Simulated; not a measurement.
Consider the following.

HfN:
```yaml
crystal:
  lattice:
    - [3.14394, 0.00000, 0.00000]
    - [-1.57197, 2.72273, 0.00000]
    - [0.00000, 0.00000, 5.42565]
  atoms:
    - { symbol: Hf, position: [0.66667, 0.33333, 0.75000] }
    - { symbol: Hf, position: [0.33333, 0.66667, 0.25000] }
    - { symbol: N, position: [0.00000, 0.00000, 0.00000] }
    - { symbol: N, position: [0.00000, 0.00000, 0.50000] }
```

This is the r²SCAN-relaxed structure.

**Question.** All from r²SCAN (plane waves, PAW), unless another level is named. Estimate the electronic character.

**Answer.** metallic (no gap).

**Question.** Give the density of states at the Fermi level.

**Answer.** 0.23 states/eV per atom (mean over ±0.08 eV).

**Question.** Predict the formation energy from the elements (no fitted shifts).

**Answer.** -1.86 eV/atom.

**Question.** Next, the gap with spin–orbit coupling?

**Answer.** none (metallic).

Space group P6_3/mmc (NiAs type). The workflow started from a Materials Project entry (that database holds measured and hypothetical structures alike); the Crystallography Open Database copy checked does not list it. It is not the phase usual at ambient conditions (space group No. 225). The r²SCAN relaxation kept the symmetry of its start; whether a distortion lowers the energy is not shown. No spin polarisation was allowed. The references are the lowest solids computed at this level, not always the standard phases (solids in place of the gases). Scalar-relativistic: spin–orbit coupling is off unless named, which matters more the heavier the elements.

Potentials: the later of the program's two PAW sets.
